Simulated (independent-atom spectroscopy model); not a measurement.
Model calculation of the refractive index n = 1 − δ + i β from Henke atomic scattering factors, independent atoms; the tables cover 30 eV to 30 keV.

The intended calculation: Zr₆Fe₂₃, density 7.52 g/cm³, photon energy 12398.4 eV.

Q: This was typed. What does the program do?

```yaml
formula: Zr6Fe23
density: -7.52   # g/cm3
photon_energy: 12398.4   # eV
```

A: It refuses the input: density must be positive. The density has a minus sign. The sound input gives δ = 9.306e-06 and β = 4.716e-07.
